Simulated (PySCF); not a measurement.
C3H4O2Si (SMILES O=C1C=C[SiH2]O1): values from several kinds of calculation

```tsv
quantity	value	level	conditions
dipole moment	4.30 D	PBE/def2-TZVP, PySCF	[1]
dipole moment	4.46 D	r2SCAN/def2-TZVP, PySCF	[1]
highest occupied level	-6.58 eV	PBE/def2-TZVP, PySCF	[1]
highest occupied level	-6.91 eV	r2SCAN/def2-TZVP, PySCF	[1]
mean static polarisability	64.9 bohr³	PBE/def2-TZVP, PySCF	[1]
mean static polarisability	63.4 bohr³	r2SCAN/def2-TZVP, PySCF	[1]
orbital gap	3.58 eV	PBE/def2-TZVP, PySCF	[1]
orbital gap	4.02 eV	r2SCAN/def2-TZVP, PySCF	[1]
```

[1] gas phase, geometry PBE-D3(BJ)/def2-SVP.

Read each number with its level of theory.
